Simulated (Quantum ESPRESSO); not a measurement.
```xyz
6
Lattice="4.8085 0.0000 0.0000 0.0000 4.8085 0.0000 0.0000 0.0000 3.7281" Properties=species:S:1:pos:R:3 pbc="T T T"
C      2.4042     2.4042     0.0000
C      0.0000     0.0000     1.8640
O      0.8247     0.8247     1.8640
O      3.9838     3.9838     1.8640
O      1.5796     3.2289     0.0000
O      3.2289     1.5796     0.0000
```
The cell comes from the Materials Project (a computed structure). It is CO2 in P4₂/mnm; whether this form has been observed was not checked. Stability against distortions was not tested. Forces on the atoms reach 0.11 eV/Å at this level.

A lattice sum over point charges, one formal value an element (C +4, O -2), with no Sternheimer factor, costs far less than a self-consistent run. Taken along the main axis of each site's self-consistent tensor, it gives:

```csv
site,"V along that axis, point charges (a.u.)"
"C (atoms 1, 2)",-0.718
"O (atoms 3, 4, 5, 6)",0.726
```

Question: How do the values of PBE PAW (JTH datasets; density from pw.x of a modified build of Quantum ESPRESSO, gradients reconstructed from it by a script) compare?

Answer: 
| site | Vzz, PAW (a.u.) | PAW over point charges |
|---|---|---|
| C | -0.514 | 0.7 |
| O | 0.722 | 1.0 |
  Cores are frozen. Against all-electron runs on small test molecules, this scheme's |Vzz| missed by +9 % on C, −2 to +6 % on O.
